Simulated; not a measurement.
Input:

Input:
```yaml
crystal:
  lattice:
    - [3.7718383, 0.0, 0.0]
    - [-1.88591915, 3.2665077867, 0.0]
    - [0.0, 0.0, 12.2448737855]
  atoms:
    - { symbol: Na, position: [0.0, 0.0, 0.0] }
    - { symbol: Na, position: [0.0, 0.0, 0.5] }
    - { symbol: Na, position: [0.3333333333, 0.6666666667, 0.25] }
    - { symbol: Na, position: [0.6666666667, 0.3333333333, 0.75] }
kpoints:
  mp_grid: { grid: [13, 13, 4] }
  band_path:
    path:
      - [[0.0, 0.0, 0.0], [0.5, 0.0, 0.0], [0.3333333333, 0.3333333333, 0.0], [0.0, 0.0, 0.0], [0.0, 0.0, 0.5], [0.5, 0.0, 0.5], [0.3333333333, 0.3333333333, 0.5], [0.0, 0.0, 0.5]]  # Γ-M-K-Γ-A-L-H-A
      - [[0.5, 0.0, 0.5], [0.5, 0.0, 0.0]]  # L-M
      - [[0.3333333333, 0.3333333333, 0.5], [0.3333333333, 0.3333333333, 0.0]]  # H-K
    npoints: 12
hamiltonian:
  xc: r2scan
  pseudopotentials: { kind: paw }
scf:
  n_extra_bands: 8
  convergence: { dr2_threshold: 0.0000000001 }
  occupations: { method: gaussian, width: 0.1 }
checkpoint: { write: metal.run }
output:
  forces: true
  stress: true
  eigenvalues: true
  cutoff_correction: 700 eV
  dos:
    e_range: [-15.0, 12.0]
    de: 0.05
    nscf_kmesh: { grid: [19, 19, 5] }
    projected: { site_lists: { cell: [Na] } }
```

Output (shortened):

```
Pseudopotential: Na, paw, valence charge 9
Functional definition: r2SCAN
Crystal: 4 atoms, lattice volume = 150.866 Å³
Basis set: ecut = 500 eV, 3825 PW (Γ), exchange–correlation on 120×120×360 points (64 copies of the dense FFT grid, shifted against one another)
Bands: 26, of which v1, the nominal top of the filled ones, is band 18 counted from 1 (17 counted from 0)
Symmetry: 24 space group operations
Space group: P63/mmc (ITA 194), of the structure as read, at distance tolerance 5.3e-5 Å
k-points: 63 of 676
SCF iter   1: F=—  HF=-5954.471144 eV  |F-HF|=—  |Δ(HF+E_count)|=         —  Δρ=7.14e-3  dr2=3.42e-2  dr2_τ=4.61e-4  ethr=1.77e-3  ⟨swp⟩=6.1  Hψ=6802  notcnv=0  defer=42
preconditioner: auto → Kerker (q_TF=auto, 2.149 Å⁻¹)
SCF iter   2: F=—  HF=-5954.452001 eV  |F-HF|=—  |Δ(HF+E_count)|=   1.91e-2  Δρ=2.38e-3  dr2=4.48e-3  dr2_τ=1.23e-3  ethr=9.51e-5  ⟨swp⟩=2.0  Hψ=3590  notcnv=0  defer=124
SCF iter   3: F=—  HF=-5954.452748 eV  |F-HF|=—  |Δ(HF+E_count)|=   7.47e-4  Δρ=6.18e-4  dr2=3.69e-4  dr2_τ=7.19e-5  ethr=1.24e-5  ⟨swp⟩=2.0  Hψ=2631  notcnv=0  defer=124
SCF iter   4: F=—  HF=-5954.453266 eV  |F-HF|=—  |Δ(HF+E_count)|=   5.19e-4  Δρ=8.10e-5  dr2=1.57e-5  dr2_τ=6.92e-7  ethr=1.02e-6  ⟨swp⟩=2.1  Hψ=1863  notcnv=0  defer=124
SCF iter   5: F=—  HF=-5954.453266 eV  |F-HF|=—  |Δ(HF+E_count)|=   1.63e-7  Δρ=2.37e-5  dr2=1.75e-6  dr2_τ=3.90e-8  ethr=4.35e-8  ⟨swp⟩=1.8  Hψ=1650  notcnv=0  defer=124
SCF iter   6: F=—  HF=-5954.453282 eV  |F-HF|=—  |Δ(HF+E_count)|=   1.60e-5  Δρ=5.24e-6  dr2=3.31e-8  dr2_τ=3.34e-9  ethr=4.86e-9  ⟨swp⟩=1.9  Hψ=1708  notcnv=0  defer=124
SCF iter   7: F=—  HF=-5954.453282 eV  |F-HF|=—  |Δ(HF+E_count)|=   5.25e-8  Δρ=1.58e-6  dr2=4.02e-9  dr2_τ=8.73e-11  ethr=9.19e-11  ⟨swp⟩=2.0  Hψ=2586  notcnv=0  defer=124
SCF iter   8: F=—  HF=-5954.453282 eV  |F-HF|=—  |Δ(HF+E_count)|=  5.41e-10  Δρ=5.52e-7  dr2=7.61e-10  dr2_τ=1.15e-11  ethr=1.12e-11  ⟨swp⟩=2.0  Hψ=2476  notcnv=0  defer=124
SCF iter   9: F=-5954.453282 eV  HF=-5954.453282 eV  |F-HF|=3.18e-11  |Δ(HF+E_count)|=  5.55e-11  Δρ=2.22e-7  dr2=5.54e-11  dr2_τ=4.92e-12  ethr=1.00e-12  ⟨swp⟩=8.2  Hψ=8044  notcnv=0
SCF 1 converged in 9 iterations: F = -5954.453282 eV  dr2 = 5.54e-11
NSCF: frozen V_eff on 111 k-points
NSCF: frozen V_eff on 120 k-points
SCF converged after 9 iterations
Free energy (F): -5954.453282 eV
Harris-Foulkes:  -5954.453282 eV  (|F-HF|=3.18e-11)
Internal energy: -5954.440862 eV  (E = F + TS)
E sigma→0 (E₀):  -5954.447072 eV
Entropy (-TS):   -0.012420 eV (-3.105 meV/atom)
Estimated correction to a cutoff of 700 eV: -0.001930 eV
Fermi energy:    1.704063 eV
--- Per-component energies (eV) ---
  E_band       = -1011.322065
  E_kinetic    = 480.449428
  E_local      = -5803.001930  (includes V_loc(G=0)·N_el)
  E_nonlocal   = 463.592195
  E_hartree    = 2127.543268
  E_xc         = -142.889349
  E_vxc        = -215.052520  (∫ρ·V_xc dr)
  E_paw        = -1071.007272  (= ΣΔE_a)
  E_vpaw       = -211.778927  (= ΣTr[D̂ρ^β])
  E_aug_tail   = -0.000004  (compensation charges beyond the density's cutoff)
  E_vtau       = 19.383054  (kinetic-family band-sum trace: ∫τ·v_τ [+ j·A + Jᵃ·Aᵃ] dr)
  E_ewald      = -2009.022128
  E_core_change = -0.105069  (= ΣΔE_core)
  E_smearing   = -0.012420  (= −TS)
  E_closure    = 0.000000  (closes the sum)
  Σ components = -5954.453282   (vs F -5954.453282, Δ=0.00e0)
  [band-id]    e_kinetic+e_local+e_nonlocal+2·e_hartree+e_vxc+e_vpaw+e_augmentation_tail+e_vtau = -1011.322168   (vs E_band -1011.322065, Δ=-1.03e-4)
--- Forces (eV/Å), atoms counted from 1 ---
  atom   1  Na     0.00000000     0.00000000     0.00000000
  atom   2  Na     0.00000000     0.00000000     0.00000000
  atom   3  Na     0.00000000     0.00000000     0.00000000
  atom   4  Na     0.00000000     0.00000000     0.00000000
  max |Σ_I F_I| component: 0.0 eV/Å
--- Stress (GPa, compression-positive) ---
        0.014157       0.000000       0.000000
        0.000000       0.014157       0.000000
        0.000000       0.000000       0.011580
  P = ⅓ Tr σ = 0.0133 GPa (0.133 kbar)
--- Band table (eV; the first three rows and the last of 63) ---
  k-point 0: bands = ["-53.8392", "-53.8383", "-53.8383", "-53.8375", "-24.2682", "-24.2511", "-24.2509", "-24.2383", "-24.2383", "-24.2359", "-24.2359", "-24.2359", "-24.2359", "-24.2337", "-24.2335", "-24.2335", "-1.7768", "-0.6775", "-0.6774", "2.2133", …
  k-point 1: bands = ["-53.8391", "-53.8386", "-53.8380", "-53.8375", "-24.2669", "-24.2576", "-24.2444", "-24.2381", "-24.2381", "-24.2368", "-24.2368", "-24.2350", "-24.2350", "-24.2350", "-24.2337", "-24.2337", "-1.7075", "-1.1557", "-0.0688", "1.5068", …
  k-point 2: bands = ["-53.8389", "-53.8389", "-53.8377", "-53.8377", "-24.2632", "-24.2632", "-24.2388", "-24.2388", "-24.2376", "-24.2376", "-24.2376", "-24.2376", "-24.2342", "-24.2342", "-24.2342", "-24.2342", "-1.4999", "-1.4999", "0.6646", "0.6646", …
  k-point 62: bands = ["-53.8372", "-53.8372", "-53.8371", "-53.8371", "-24.2599", "-24.2599", "-24.2584", "-24.2584", "-24.2532", "-24.2532", "-24.2511", "-24.2511", "-24.2433", "-24.2433", "-24.2415", "-24.2415", "2.7105", "2.7105", "3.7316", "3.7316", …
```

Cost: roughly 60 core-seconds on shared cores.

Space group P6_3/mmc (dhcp (α-La type)). The first step of the workflow began from a Materials Project structure, measured or hypothetical; the Crystallography Open Database files this formula in space group No. 194, but the cells were not matched. It is not the phase usual at ambient conditions (space group No. 229). The r²SCAN relaxation kept the symmetry of its start; its stability against distortions is not shown here.

Potentials: the later of the program's two PAW sets.

The program is a plane-wave DFT code.
